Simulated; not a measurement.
Here is an unrelaxed guess for Ta3Ru.

```cif
data_structure
_symmetry_space_group_name_H-M 'P 1'
_symmetry_Int_Tables_number 1
_cell_length_a 2.7051
_cell_length_b 2.7051
_cell_length_c 10.0431
_cell_angle_alpha 90.000
_cell_angle_beta 90.000
_cell_angle_gamma 120.000
_cell_volume 63.65
loop_
_atom_site_label
_atom_site_type_symbol
_atom_site_fract_x
_atom_site_fract_y
_atom_site_fract_z
_atom_site_occupancy
Ta1 Ta 0.33333 0.66667 0.50000 1
Ta2 Ta 0.66667 0.33333 0.25000 1
Ta3 Ta 0.66667 0.33333 0.75000 1
Ru1 Ru 0.33333 0.66667 0.00000 1
```

Method: DFT PBE, scalar-relativistic, plane waves, PAW. Settings: cutoff 420 eV, Γ-centred mesh 6×6×2 on the computed 4-atom cell, Gaussian smearing of 0.10 eV; no spin polarisation.

The zero of energy is the elements' standard structures at the same level; no fitted shifts are applied.

**Question.** What does a single point on this coarse mesh give?

**Answer.** The pressure is 22.2 GPa (the mean over three directions, positive in compression), the largest force is 2.09 eV/Å, and the energy is +0.42 eV/atom against the elements. The shortest distance is 2.71 Å.

**Question.** Is it a good guess?

**Answer.** A rough one: relaxing gains about 0.29 eV/atom (the start's value is from the coarse mesh, so the gain is rough) in 14 ionic steps and ends at +0.13 eV/atom on the finer mesh. The symmetry stays P-6m2 (No. 187). The volume per atom grows by 9.1 %, from 15.9 to 17.4 Å³. The shortest distance goes from 2.71 Å (Ru–Ru and Ta–Ta) to 2.76 Å (Ta–Ru). The ratio c/a of the conventional cell changes by a factor of 0.87. Conventional cell: a = 2.913 Å, c = 9.446 Å. Ta on a site of symmetry -6m2 has 12 Ta at 2.91–3.05 Å; Ta on a site of symmetry 3m is surrounded by 3 Ru at 2.76 Å and 9 Ta at 2.91–3.05 Å; around Ru lie 6 Ta at 2.76 Å and 6 Ru at 2.91 Å.

The last run used an 18×18×6 mesh (in the run's order of axes) for its 4-atom cell and Gaussian smearing of 0.10 eV. Spin–orbit coupling, which can matter for Ta, is left out. The relaxation can't lower the symmetry of the start, and the grade says only how near the guess is to its own end. Symmetry constrained the relaxation, so the result can be a saddle point. Another cell of Ta3Ru relaxed alike, in P4/mmm, lies 0.40 eV/atom lower, so this cell isn't the stable form at this level.

Wall time of the runs with 4 atoms in the input, where recorded: PBE single point (2 runs), 4.6 to 22 s each; PBE cell relaxation (3 runs), 34 s to 6.3 min each. They ran on one thread of AMD EPYC (Zen 3). Launch command: `dft run input.yaml --threads 1 --pin off --max-ram 2560MiB --backend cpu --events-out ev --progress --plain --runs-dir out`. The times give a sense of scale, and aren't a controlled comparison. The hosts were shared with other jobs. The program was a development build.
